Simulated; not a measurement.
Question: BiPt (NiAs type, P6_3/mmc) is relaxed with r²SCAN in a plane-wave PAW code. What lattice parameters of the conventional cell result?

Answer: a = 4.379 Å, c = 5.539 Å.

The first step of the workflow began from a Materials Project structure, measured or hypothetical; the Crystallography Open Database files this formula in space group No. 194, but the cells were not matched. Whether it is the stable phase at ambient conditions was not checked. The cell was relaxed with r²SCAN under the symmetry of its start; whether a distortion lowers the energy is not shown. No spin polarisation was allowed. Axis ratios of metals converge slowly with the k-mesh, so a and c are less sure than the volume. Spin–orbit coupling is left out wherever it is not named.

Potentials: the later of the program's two PAW sets.
